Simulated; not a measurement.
A plane-wave DFT run (scalar-relativistic PAW potentials unless the input names others): input and command.

```yaml
crystal:
  lattice:
    - [3.9882445723, 0.0, 0.0]
    - [0.0, 3.9882445723, 0.0]
    - [0.0, 0.0, 3.9882445723]
  atoms:
    - { symbol: Tl, position: [0.0, 0.0, 0.0] }
    - { symbol: Bi, position: [0.5, 0.5, 0.5] }
basis:
  ecutwfc: 420
kpoints:
  mp_grid: { grid: [10, 10, 10] }
hamiltonian:
  xc: PBE-sol
scf:
  occupations: { method: gaussian, width: 0.1 }
  max_iter: 80
output:
  forces: true
  eigenvalues: true
  stress: true
```

```bash
dft run input.yaml --threads 1 --pin off --max-ram 2560MiB --backend cpu --events-out ev --progress --plain --runs-dir out
```

Q: What is wrong with this input?

A: The program refuses it, because of an unknown functional (hamiltonian.xc: "pbe" → "PBE-sol"; the functional meant is spelt pbesol). With the sound run's settings it is accepted.

Abridged log:
```
Error: YAML parse error: error: line 14 column 7: hamiltonian.xc: unknown variant `PBE-sol`, expected one of `lda`, `lda-pw`, `pw92`, `pbe`, `pbesol`, `rpbe`, `revpbe`, `blyp`, `pbe0`, `revpbe0`, `b3lyp`, `b3lyp5`, `hse06`, `wpbeh`, `hiss`, `lc_wpbe`, `cam_b3lyp`, `hf`, `r2scan`, `r2scanh`, `r2scan0`, `r2scan50`
  --> <input>:14:7
   |
12 |   mp_grid: { grid: [10, 10, 10] }
13 | hamiltonian:
14 |   xc: PBE-sol
   |       ^ hamiltonian.xc: unknown variant `PBE-sol`, expected one of `lda`, `lda-pw`, `pw92`, `pbe`, `pbesol`, `rpbe`, `revpbe`, `blyp`, `pbe0`, `revpbe0`, `b3lyp`, `b3lyp5`, `hse06`, `wpbeh`, `hiss`, `lc_wpbe`, `cam_b3lyp`, `hf`, `r2scan`, `r2scanh`, `r2scan0`, `r2scan50`
15 | scf:
16 |   occupations: { method: gaussian, width: 0.1 }
   |
```